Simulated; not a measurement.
La3Tl:
```
La3Tl
1.0
    5.08342     0.00000     0.00000
    0.00000     5.08342     0.00000
    0.00000     0.00000     5.08342
Tl La
1 3
Direct
  0.00000   0.00000   0.00000
  0.00000   0.50000   0.50000
  0.50000   0.00000   0.50000
  0.50000   0.50000   0.00000
```

Relaxed with PBE. Special points in fractions of this cell's reciprocal vectors: Γ (0.000, 0.000, 0.000); X (0.000, 0.500, 0.000); M (0.500, 0.500, 0.000); R (0.500, 0.500, 0.500).

Question: List the band energies nearest the Fermi level at these points for DFT-PBE with PAW potentials.

Answer: In eV from the Fermi level; about four levels below and three above (degenerate sets whole), none deeper than 8.9 eV; points with the same levels are listed once.

| k | below | above |
|---|---|---|
| Γ | -0.81 -0.81 -0.81 -0.77 -0.77 | 0.80 0.80 0.80 |
| X | -1.24 -0.73 -0.73 -0.59 | 0.66 1.06 1.08 |
| M | -1.38 -1.38 -0.06 -0.06 | 0.21 0.59 1.00 1.00 |
| R | -6.41 -1.07 -1.07 -1.07 | 0.27 0.27 0.27 |

Space group Pm-3m (Cu3Au type). The workflow started from an entry of the Crystallography Open Database (COD). Its standing as an ambient phase is unchecked. The PBE relaxation kept the symmetry of its start; whether a distortion lowers the energy is not shown. Scalar-relativistic: spin–orbit coupling is off unless named, which matters more the heavier the elements.

Potentials: the later of the program's two PAW sets.
